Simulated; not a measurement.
Input for the program (plane-wave DFT, PAW):

```yaml
crystal:
  lattice:
    - [4.566, 0.0, 0.0]
    - [0.0, 4.566, 0.0]
    - [0.0, 0.0, 3.986]
  atoms:
    - { symbol: Zr, position: [0.5, 0.5, 0.0] }
    - { symbol: Zr, position: [0.0, 0.5, 0.5] }
    - { symbol: Zr, position: [0.5, 0.0, 0.5] }
    - { symbol: Ag, position: [0.0, 0.0, 0.0] }
basis:
  ecutwfc: 420
kpoints:
  mp_grid: { grid: [10, 10, 10] }
hamiltonian:
  xc: pbesol
scf:
  occupations: { method: gaussian, width: 0.1 }
output:
  forces: true
  stress: true
  eigenvalues: true
  populations: true
  write_density: true
  write_potential: true
  elf: true
  volumetric_format: npy
```

Run as
```bash
dft run input.yaml --threads 1 --pin off --max-ram 2560MiB --backend cpu --events-out ev --progress --plain --runs-dir out
```

Theory: DFT PBEsol, scalar-relativistic, plane waves, PAW.

Abridged output (iterations and final results):

```
SCF iter   1: F=—  HF=-19908.105250 eV  |F-HF|=—  |Δ(HF+E_count)|=         —  Δρ=4.69e-3  dr2=1.41e-2  ethr=1.77e-3  ⟨swp⟩=3.5  Hψ=12990  notcnv=0
SCF iter   2: F=—  HF=-19908.103062 eV  |F-HF|=—  |Δ(HF+E_count)|=   2.19e-3  Δρ=2.12e-3  dr2=3.34e-3  ethr=2.57e-5  ⟨swp⟩=2.0  Hψ=6524  notcnv=0
SCF iter   3: F=—  HF=-19908.102407 eV  |F-HF|=—  |Δ(HF+E_count)|=   6.55e-4  Δρ=9.70e-4  dr2=7.30e-4  ethr=6.07e-6  ⟨swp⟩=2.1  Hψ=4735  notcnv=0
SCF iter   4: F=—  HF=-19908.102241 eV  |F-HF|=—  |Δ(HF+E_count)|=   1.66e-4  Δρ=1.43e-4  dr2=1.83e-5  ethr=1.33e-6  ⟨swp⟩=2.6  Hψ=6433  notcnv=0
SCF iter   5: F=—  HF=-19908.102219 eV  |F-HF|=—  |Δ(HF+E_count)|=   2.19e-5  Δρ=3.25e-5  dr2=1.81e-6  ethr=3.33e-8  ⟨swp⟩=2.4  Hψ=6456  notcnv=0
SCF iter   6: F=—  HF=-19908.102219 eV  |F-HF|=—  |Δ(HF+E_count)|=   2.08e-7  Δρ=1.35e-5  dr2=2.74e-7  ethr=3.29e-9  ⟨swp⟩=2.0  Hψ=4915  notcnv=0
SCF iter   7: F=-19908.102219 eV  HF=-19908.102219 eV  |F-HF|=2.92e-9  |Δ(HF+E_count)|=   4.09e-8  Δρ=2.80e-6  dr2=6.81e-9  ethr=1.82e-10  ⟨swp⟩=8.3  Hψ=23848  notcnv=0
SCF 1 converged in 7 iterations: F = -19908.102219 eV  dr2 = 6.81e-9
SCF converged after 7 iterations
Free energy (F): -19908.102219 eV
Harris-Foulkes:  -19908.102219 eV  (|F-HF|=2.92e-9)
Internal energy: -19908.075910 eV  (E = F + TS)
E sigma→0 (E₀):  -19908.089064 eV
Entropy (-TS):   -0.026309 eV (-6.577 meV/atom)
Fermi energy:    15.116043 eV
--- Per-component energies (eV) ---
  E_band       = -521.572536
  E_kinetic    = 1527.297026
  E_local      = -4501.992108  (includes V_loc(G=0)·N_el)
  E_nonlocal   = 327.645209
  E_hartree    = 1792.777043
  E_xc         = -666.156970
  E_vxc        = -806.940598  (∫ρ·V_xc dr)
  E_paw        = -12533.086766  (= ΣΔE_a)
  E_vpaw       = -653.132750  (= ΣTr[D̂ρ^β])
  E_aug_tail   = 0.000361  (compensation charges beyond the density's cutoff)
  E_ewald      = -5855.379605
  E_core_change = 0.819900  (= ΣΔE_core)
  E_smearing   = -0.026309  (= −TS)
--- Forces (eV/Å), atoms counted from 1 ---
  atom   1  Zr     0.00000000     0.00000000     0.00000000
  atom   2  Zr     0.00000000     0.00000000     0.00000000
  atom   3  Zr     0.00000000     0.00000000     0.00000000
  atom   4  Ag     0.00000000     0.00000000     0.00000000
--- Stress (GPa, compression-positive) ---
       -2.646263       0.000000       0.000000
        0.000000      -2.646263       0.000000
        0.000000       0.000000       0.218877
  P = ⅓ Tr σ = -1.6912 GPa (-16.912 kbar)
--- Band table (eV; the first three rows and the last of 126) ---
  k-point 0: bands = ["-77.1330", "-40.6024", "-40.5947", "-40.5947", "-33.3423", "-33.2079", "-32.9487", "-11.7928", "-11.7928", "-11.6770", "-11.2810", "-11.2469", "-11.2469", "-10.7842", "-10.7842", "-10.7540", "8.9501", "9.7669", "9.8607", "10.0934", "10.1152", "10.1152", "11.6064", "14.2220", "14.2603", "14.2603", "14.2927", "14.9466", "17.2490", "17.2490", "18.3951", "18.3951", "18.6496"]
  k-point 1: bands = ["-77.1330", "-40.6026", "-40.5947", "-40.5947", "-33.3381", "-33.2076", "-32.9526", "-11.7758", "-11.7758", "-11.6646", "-11.2874", "-11.2454", "-11.2454", "-10.8051", "-10.8051", "-10.7818", "9.0834", "9.8218", "9.9047", "10.1140", "10.1389", "10.1389", "11.7245", "14.2261", "14.2859", "14.2859", "14.3898", "14.8610", "16.8590", "16.8590", "18.5132", "18.6765", "18.6765"]
  k-point 2: bands = ["-77.1330", "-40.6029", "-40.5946", "-40.5946", "-33.3267", "-33.2069", "-32.9631", "-11.7281", "-11.7281", "-11.6276", "-11.3041", "-11.2401", "-11.2401", "-10.8644", "-10.8644", "-10.8590", "9.4680", "9.9750", "10.0181", "10.1692", "10.2038", "10.2038", "12.0559", "14.2377", "14.3383", "14.3383", "14.5578", "14.6811", "16.2971", "16.2971", "18.1766", "18.4068", "18.7076"]
  k-point 125: bands = ["-77.1330", "-40.6036", "-40.5947", "-40.5947", "-33.2486", "-33.2486", "-32.9932", "-12.0406", "-11.7421", "-11.7421", "-11.6348", "-11.0992", "-11.0624", "-10.7887", "-10.7887", "-10.6491", "9.9048", "9.9048", "9.9902", "10.4285", "10.5633", "11.1654", "13.3521", "13.3521", "14.0116", "15.1886", "15.7081", "15.9648", "15.9648", "16.4720", "16.4720", "16.9838", "18.1393"]
--- Löwdin populations: 4 sites ---
  site symbol q [e]
     0     Zr     12.0909
     1     Zr     12.0010
     2     Zr     12.0010
     3     Ag     18.5521
  spilling = 0.006453 (of n_electrons = 55.000000)
```

The run converged.

Time: 22 s on 1 thread of Arm Neoverse V1 (shared host), peak memory 0.5 GiB.